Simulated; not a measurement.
## Stress against strain in Lu

```xyz
2
Lattice="3.5099 0.0000 0.0000 -1.7549 3.0397 0.0000 0.0000 0.0000 5.5666" Properties=species:S:1:pos:R:3 pbc="T T T"
Lu    0.0000    2.0264    1.3917
Lu    1.7549    1.0132    4.1749
```

Atoms are numbered in the order listed.

The geometry is COD entry 1538083, unchecked; take it as a test cell.

Spin–orbit coupling is left out, though it moves levels of the heavy atoms by tenths of an eV or more.

Level of theory: DFT, PBEsol, all-electron LAPW, scalar-relativistic.

The runs use a Γ-centred 13×13×8 k mesh, Fermi–Dirac smearing of 0.03 eV, basis error target 0.5 meV/atom, no spin polarisation.

The strain is applied along the Cartesian axes of the cell as listed (the other components stay zero). Fractional coordinates are held (clamped ions).

σ is the change of stress from the unstrained cell, whose pressure is -3.38 GPa (positive in compression); in σ tension is positive, so slopes are stress–strain coefficients at that pressure. In a metal the k mesh adds noise.

Only quantities that a quadratic follows smoothly over the whole series are listed; rougher ones are left out.

| εzz | σzz (GPa) | σxx (GPa) |
| --- | --- | --- |
| -0.0200 | -1.46 | -0.37 |
| 0.0000 | 0.00 | 0.00 |
| 0.0100 | 0.73 | 0.16 |
| 0.0200 | 1.47 | 0.29 |

Question: Fit the series and read off the stiffness at zero strain.

Answer: Least-squares fits y = p0 + p1 x + p2 x² to the rows give σzz (GPa): p1 = 73.2, p2 = 16; σxx (GPa): p1 = 16.5, p2 = -100. So C33 = 73 GPa and C13 = 17 GPa, for these axes.

Question: One run, at εzz = -0.0100, is withheld. Predict its row.

Answer: The fits give -0.73, -0.17; the run gave -0.68, -0.19.

Time and hardware: 5 timed runs behind this (inputs of 2 atoms) needed 63 to 83 s of wall time each (median 82 s), on one thread of Arm Neoverse N1 or Arm Neoverse V1. Launch command: `dft run input.yaml --threads 1 --pin off --max-ram 3072MiB --backend cpu --events-out ev --progress --plain --runs-dir out`. The hosts were shared with other jobs. The program was a development build.
